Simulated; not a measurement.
Monolayer NiS2 (P2_1/c in the vacuum cell, 6 atoms; Ni with 4 neighbours (square planar), S with 3 neighbours (trigonal pyramidal)) under equal strain ε along x and y, atoms relaxed, r²SCAN+D4 (plane waves, PAW). Strained cells keep size and symmetry, so the layer's pucker can relax, but ripples that need a larger cell or lower symmetry are not allowed; words on stability below refer to the unstrained layer.

| ε (%) | tension xx (N/m) | gap on the k-mesh (eV) |
|---|---|---|
| -4 | -1.86 | 1.56 |
| -2 | ? | ? |
| 0 | 0.00 | 1.09 |
| 2 | 1.24 | 0.78 |
| 4 | 2.58 | 0.49 |

Q: Fit the shown tensions and predict the withheld one.

A: A parabola gives σ = 0.02 + 55.6ε + (216)ε² N/m, whose slope estimates C11 + C12. At ε = -0.02 that is -1.01 N/m. The run itself gave -1.04 N/m.

Q: Do the same for the gap, with a straight line.

A: E_g = 1.05 + (-13.37)ε eV gives 1.32 eV. The run gave 1.39 eV, so a line does not hold over the range.

The layer was cut from a bulk entry of the Materials Project (measured or hypothetical); whether that bulk phase is the ambient one, and whether the layer has been isolated, was not checked. Symmetry was held in the r²SCAN+D4 relaxation; whether a distortion lowers the energy is not shown. The workflow began spin-polarised and lost its moments.

Potentials: the later of the program's two PAW sets.
